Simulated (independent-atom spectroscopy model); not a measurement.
Simulated: angle-resolved photoelectron peak ratio of a uniform film on a substrate, with effective attenuation lengths from TPP-2M inelastic mean free paths (nominal band gaps) corrected for elastic scattering by the single-scattering albedo, Dirac-Hartree-Slater cross sections, magic-angle geometry in the dipole approximation. Angles are from the surface normal. Film In₂O₃ (6.92 g/cm³) on MgO (3.58 g/cm³), photon energy 9251.7 eV, peaks In 2p3/2 (film) and Mg 1s (substrate).

Attenuation lengths: 6.59 nm for the film peak in the film, 9.10 nm for the substrate peak in the film and 12.8 nm in the substrate.

Question: The model is R = R∞·[1 − exp(−d/(L_f cos θ))]/exp(−d/(L_s cos θ)), with L_f and L_s the lengths of the film and substrate peaks in the film, and R∞ = 3.249 the ratio of the two bulk signals. How thick is the film?

```
emission angle (°)  film/substrate ratio
                 0                  1.59
                10                  1.62
                20                  1.71
                30                  1.87
                40                  2.15
                45                  2.36
                50                  2.64
                55                  3.03
```

Answer: d = 2.9 nm. At normal emission 1 − exp(−d/L_f) = 0.356 and exp(−d/L_s) = 0.727, which gives R ≈ 1.59.
